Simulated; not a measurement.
ZnCd2S3: balancing the decomposition

Method: DFT PBE, scalar-relativistic, plane waves, PAW. Settings: cutoff 420 eV, Γ-centred meshes spaced at most about 0.3 Å⁻¹, and about 0.25 Å⁻¹ or finer for metals (2π included), Gaussian smearing. No spin polarisation.

Formation energies are uncorrected and refer to the elements' standard structures at the same level.

All energies are static (0 K, no zero-point motion). The reference form of S is held partly by dispersion forces, which this level lacks.

A trial structure of ZnCd2S3 (reached from: random cell; relaxed: space group P4mm (No. 99), a = 4.855 Å, c = 6.458 Å) has a formation energy of -0.140 eV/atom. At its composition the lowest mixture among the elements and 10 reference phases computed alike (others may be missing) consists of these:

```tsv
phase	source	ΔE_f (eV/atom)
CdS (P6_3mc)	COD	-0.660
ZnS (F-43m)	COD	-0.822
```

Question: Write the balanced decomposition and find its energy per atom, per formula unit and per mole of formula units.

Answer: Balancing Zn, Cd and S gives ZnCd2S3 → 2 CdS + ZnS. The left side holds 6 atoms, and the products take 4/6 (CdS) and 2/6 (ZnS) of them. The mixture therefore lies at 4/6 × (-0.660) + 2/6 × (-0.822) = -0.714 eV/atom. The reaction energy is -0.714 − (-0.140) = -0.574 eV/atom. Times 6 atoms that is -3.444 eV per ZnCd2S3, and times 96.485 it is -332 kJ per mole of ZnCd2S3. Decomposition is downhill, so the trial structure is unstable against this mixture.
